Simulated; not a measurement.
The relaxed structure here is a generated cell of In: the first start was made by placing the elements on the sites of a structure type, and the end was not matched to a known phase here, so it may be hypothetical. Known forms of In include space group No. 139.

The end point of a relaxation of In. Space group Fd-3m (No. 227), diamond type. These are r2SCAN (plane waves to 500 eV, PAW, scalar-relativistic) values and carry that method's errors.

```xyz
2
Lattice="0.0000 3.3063 3.3063 3.3063 0.0000 3.3063 3.3063 3.3063 0.0000" Properties=species:S:1:pos:R:3 pbc="T T T"
In     1.6531     1.6531     1.6531
In     0.0000     0.0000     0.0000
```

Volume per atom: 36.14 Å³
Band gap: no gap (metallic)
Density of states at the Fermi level: about 0.72 states/eV/atom (0.05 eV Fermi–Dirac broadening, 12×12×12 k-mesh)
Shortest distances: In–In 2.86 Å
k-mesh: 12×12×12

Band energies at high-symmetry points (eV from the Fermi level; labels of this space group; no spin-orbit coupling), from −5 eV up to 2.3 eV:

```json
[
 {"point": "Γ", "energies": "–"},
 {"point": "X", "energies": "-0.47 -0.47"},
 {"point": "U", "energies": "-4.51 -1.56 -0.05"},
 {"point": "K", "energies": "-4.51 -1.56 -0.05"},
 {"point": "L", "energies": "-4.09 1.11 1.11"},
 {"point": "W", "energies": "-4.91 -4.91 -1.18 -1.18"}
]
```

No spin polarisation in the result.

The run could not lower the symmetry of its start; a shaken copy of this end point relaxes with r2SCAN to R-3m (No. 166), 0.29 eV/atom lower.
